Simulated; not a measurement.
## BiF3-type CmGa3

Method: PBEsol, scalar-relativistic; collinear spin; PAW, 420 eV, Γ-centred 8×8×8 mesh, 0.05 eV Gaussian smearing. The datasets are the program's generated set soft_2.

```
Cm Ga
1.0
     0.00000    3.37892    3.37892
     3.37892    0.00000    3.37892
     3.37892    3.37892    0.00000
Cm Ga
1 3
Direct
  0.00000 0.00000 0.00000
  0.50000 0.50000 0.50000
  0.25000 0.25000 0.25000
  0.75000 0.75000 0.75000
```

The structure was built from a prototype; whether the compound forms in it isn't claimed.

Magnetic state: ferromagnetic, site spin moments Cm 6.46 μB.

The cell is relaxed to zero pressure at this level.

Path: Γ–X–U | K–Γ–L–W–X, with Γ = (0.000, 0.000, 0.000), X = (0.500, 0.000, 0.500), U = (0.625, 0.250, 0.625), K = (0.375, 0.375, 0.750), L = (0.500, 0.500, 0.500), W = (0.500, 0.250, 0.750) in reciprocal vectors of the calculation's cell.

Task: Is it a metal or an insulator, and if it has a gap, where are the band edges on this path?

Result: A metal: bands cross the Fermi level.

Levels between -4 and 4 eV from the Fermi level at the path's named points:
| point | spin | below E_F (eV) | above E_F (eV) |
| --- | --- | --- | --- |
| Γ | up | -2.96 -2.96 -2.96 -2.67 -2.67 -2.67 -2.59 -2.59 -2.59 -1.30 -0.75 | 0.73 0.73 0.73 0.95 0.95 |
| Γ | down | -3.39 -2.22 -2.22 -2.22 -0.70 -0.58 -0.58 -0.58 | 0.98 0.98 0.98 1.63 1.72 1.72 2.01 2.01 2.01 |
| X | up | -3.23 -3.23 -2.78 -2.76 -2.72 -2.72 -2.67 -1.93 -1.93 -1.14 | 1.18 1.18 2.05 3.91 |
| X | down | -2.49 -2.49 -0.70 | 0.61 0.75 0.79 0.79 0.82 1.16 1.16 1.95 1.95 3.05 |
| U and K | up | -3.51 -3.16 -2.79 -2.78 -2.71 -2.70 -2.69 -2.29 -2.11 | 0.42 1.10 1.14 2.60 2.92 3.91 |
| U and K | down | -2.95 -2.50 | 0.35 0.48 0.69 0.79 0.83 0.97 1.07 1.46 1.66 1.78 3.50 3.66 |
| L | up | -3.85 -2.93 -2.93 -2.86 -2.86 -2.74 -2.69 -2.69 -2.66 -1.61 -0.64 | 1.25 1.25 1.28 1.28 |
| L | down | -3.20 -2.66 -2.66 -0.17 | 0.03 0.03 0.67 0.90 0.90 0.99 1.41 2.03 2.03 2.24 2.24 |
| W | up | -2.84 -2.84 -2.78 -2.71 -2.70 -2.70 -2.55 -0.57 -0.57 | 0.98 1.26 2.53 3.52 |
| W | down | -0.70 -0.70 | 0.59 0.76 0.80 0.80 0.99 1.22 1.22 1.68 2.07 2.88 |

Without a U the 5f levels of Cm lie too near the Fermi level, so their share of the states there, and what hangs on it, is overstated. Scalar-relativistic only: spin–orbit splittings of the heavy atoms' levels are missing. The run wasn't fully tested for a lower electronic state. Site moments are of spin, integrated over atomic spheres. No antiparallel order was tried.

Cost: the run behind this (4 atoms in its input, 2 SCF iterations) took 13 s on 4 threads (processor not recorded). The program was a development build.
